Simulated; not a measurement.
## GaPO$_{4}$: what symmetry allows forces and stress to be

```
Ga P O
1.0
    -2.34116    2.36188    3.66117
     2.34116   -2.36188    3.66117
     2.32871    2.34943   -3.66117
Ga P O
1 1 4
Direct
  0.00564 0.00564 0.00000
  0.25439 0.75439 0.50000
  0.58896 0.71413 0.60995
  0.10419 0.97901 0.39005
  0.29319 0.89981 0.89618
  0.00364 0.39701 0.10382
```

Computed with DFT PBE, scalar-relativistic, plane waves, PAW.

Cutoff 420 eV; k points 8×8×8 on the computed 6-atom cell (Γ-centred); Gaussian smearing, width 0.02 eV; no spin polarisation.

This distorted cell has space group C2, with 2 operations.

Question: Without a calculation: in which directions can each atom feel a force?

Answer: A force must be left unchanged by every operation that keeps its atom in place, so it lies in the space that those operations leave fixed. Atoms that the group maps onto each other feel forces of one size.
```csv
atom,site symmetry,operations at the site,equivalent to atom,allowed force (Cartesian)
Ga1,2,2,1,"along (0.00, 0.00, 1.00)"
P2,2,2,2,"along (0.00, 0.00, 1.00)"
O3,1,1,3,any direction
O4,1,1,3,any direction
O5,1,1,5,any direction
O6,1,1,5,any direction
```

That leaves 8 independent force components of 18, tied by 1 condition that the forces sum to zero, so 7 remain. A relaxation in this cell that keeps the symmetry moves the atoms in these directions alone.

Question: And the stress tensor?

Answer: It must be invariant under the point group, which leaves 4 independent components: yz, xz vanish.

Question: Do the computed values obey this?

Answer: Yes. Forces (eV/Å):
```
Ga1  0.000  0.000 -2.075
P2   0.000  0.000 -3.721
O3  -2.239  1.437  2.025
O4   2.239 -1.437  2.025
O5  -2.759  1.124  0.873
O6   2.759 -1.124  0.873
```

Stress (GPa, compression positive, xx yy zz yz xz xy): 20.55 24.14 24.11 0.00 0.00 -11.94. The program imposes the same operations on density, forces and stress, so this confirms the analysis and is no independent test of the calculation.

Timing: the PBE single point behind this (6 atoms in its input) took 36 s of wall time on one thread (processor not recorded). The program was a development build.
